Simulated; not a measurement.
AlZnNO:
Space group P3m1 (No. 156); a = b = 3.1385 Å, c = 5.1469 Å, α = β = 90.00°, γ = 120.00°

| atom | site | symmetry | x | y | z |
|---|---|---|---|---|---|
| Al | 1b | 3m. | 0.3333 | 0.6667 | 0.5048 |
| Zn | 1c | 3m. | 0.6667 | 0.3333 | 0.9873 |
| O | 1b | 3m. | 0.3333 | 0.6667 | 0.1510 |
| N | 1c | 3m. | 0.6667 | 0.3333 | 0.6068 |

Relaxed at zero pressure with the unnamed program at the PBEsol level (PAW).

Task: The volume is lowered by 3 % and shape and atoms relax at that volume. What pressure results, and how do the axes share the change?

Result: 5.6 GPa; a -1.1 %, b -1.1 %, c -0.9 %; the energy rises by 6 meV/atom.

Task: The gap sampled on the k-mesh is 2.24 eV before. And after?

Result: 2.39 eV.

Task: Give the new structure.

Result: 
Space group P3m1 (No. 156); a = 3.1049 Å, b = 3.1049 Å, c = 5.1010 Å, α = 90.00°, β = 90.00°, γ = 120.00°

```csv
atom,site,symmetry,x,y,z
Al,1b,3m.,0.3333,0.6667,0.5051
Zn,1c,3m.,0.6667,0.3333,0.9869
O,1b,3m.,0.3333,0.6667,0.1510
N,1c,3m.,0.6667,0.3333,0.6070
```

The phase is kept; no other phase was compared at this pressure.

The start of the workflow was typed in or built on a structure type; neither database checked (COD, Materials Project) lists it. Whether it is the stable phase at ambient conditions was not checked. The PBEsol relaxation kept the symmetry of its start; its stability against distortions is not shown here.

Potentials: the earlier of the program's two PAW sets. The files were generated under PBE; for other functionals the program regenerates the frozen cores, and for LDA and PBEsol the local potential too.
